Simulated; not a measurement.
The start is a generated trial cell of TiCo in the AFLOW prototype AB_cP8_198_a_a (B20, as in FeSi). A full variable-cell relaxation at zero pressure is run with PBEsol (plane waves to 420 eV, PAW, scalar-relativistic). The first steps use a coarse 7×7×7 k-mesh.

The start:
```
TiCo
1.0
    4.74015     0.00000     0.00000
    0.00000     4.74015     0.00000
    0.00000     0.00000     4.74015
Ti Co
4 4
Cartesian
  0.64713   0.64713   0.64713
  3.01720   1.72295   4.09303
  4.09303   3.01720   1.72295
  1.72295   4.09303   3.01720
  3.99311   3.99311   3.99311
  1.62303   3.11713   0.74705
  0.74705   1.62303   3.11713
  3.11713   0.74705   1.62303
```
Spin-polarised start, with parallel moments on Co.

Q: What pressure does the first self-consistent step give?

A: -3.0 GPa (negative: the cell is under tension).

Q: How much energy is released per atom?

A: 0.06 eV/atom.

Q: How do the shortest distances between atoms change?

A: The closest pairs of elements (up to four, under 3.6 Å), start → end: Co–Ti 2.41 → 2.47 Å; Ti–Ti 2.91 → 2.94 Å; Co–Co 2.94 → 2.94 Å.

Q: Is the relaxed structure metallic? Give its gap.

A: Zero (metallic).

The space group stays P2₁3 (No. 198) (the run could not lower it); the end is AFLOW prototype AB_cP8_198_a_a (B20, as in FeSi), with 8 atoms in the primitive cell. Final values are on a 10×10×10 k-mesh of the relaxed cell. No spin polarisation in the result: the starting moments vanished. A magnetic state may lie lower.

The run could not lose the symmetry of its start: the end is stationary, and may be a saddle point rather than a minimum.

The relaxed structure here is a generated cell of TiCo: the first start was made by placing the elements on the sites of a structure type, and the end was not matched to a known phase here, so it may be hypothetical. Known forms of TiCo include space group No. 221.
